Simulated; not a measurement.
KTaO₃ (cubic perovskite, space group No. 221) at seven volumes, DFT-PBEsol with PAW potentials, scaled uniformly. One row is withheld.

```csv
V (Å³/atom),P (GPa)
11.510,23.70
11.889,14.48
12.269,?
12.648,0.01
13.028,-5.63
13.407,-10.41
13.787,-14.45
```

Task: Fit the shown pressures and predict the withheld one.

Result: P = (3/2)B₀(x^(7/2) − x^(5/2))[1 + (3/4)(B′ − 4)(x − 1)] with x = (V₀/V)^(2/3). Least squares on the six rows gives V₀ = 12.649 Å³/atom, B₀ = 203 GPa, B′ = 4.48. At V = 12.269, x = 1.0205 and P = 6.63 GPa. The run itself gave 6.65 GPa.

Space group Pm-3m (cubic perovskite). The cell was relaxed with PBEsol under the symmetry of its start. No spin polarisation was allowed. Scalar-relativistic: spin–orbit coupling is off unless named, which matters more the heavier the elements.

Potentials: the earlier of the program's two PAW sets. The files were generated under PBE; for other functionals the program regenerates the frozen cores, and for LDA and PBEsol the local potential too.
